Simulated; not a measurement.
KNbO3 (cubic perovskite), relaxed with PBEsol (plane waves, PAW): a = b = c = 3.987 Å, α = β = γ = 90.00°.

| Quantity | Value |
|---|---|
| gap (eV) | 1.53 |
| ΔH_f (eV/atom) | -2.55 |
| B₀ by P(V) fit (GPa) | 190 |
| K_Hill (GPa) | 190 |
| G_Hill (GPa) | 120 |
| ε∞ | 6.44 |
| Θ_D (K) | 713 |

Question: The same phase is relaxed and computed with r²SCAN in the same code. What are the cell and these values now?

Answer: a = b = c = 3.996 Å, α = β = γ = 90.00°.

* **gap (eV)**: 1.95
* **ΔH_f (eV/atom)**: -2.74
* **B₀ by P(V) fit (GPa)**: 195
* **K_Hill (GPa)**: 195
* **G_Hill (GPa)**: 125
* **ε∞**: 5.74
* **Θ_D (K)**: 730

Not the usual ambient phase: KNbO3, cubic perovskite. Unstable at this level: KNbO3, cubic perovskite with r²SCAN. All cells were relaxed under the symmetry of their starts (and spin orders); stability against distortions was not tested throughout. Rows with no word on spin ran without spin polarisation. Spin–orbit coupling is left out wherever it is not named.

Potentials: the later of the program's two PAW sets.

The program is a plane-wave DFT code.

Formation energies count from the lowest solids of the elements computed at the same level, not from gases.
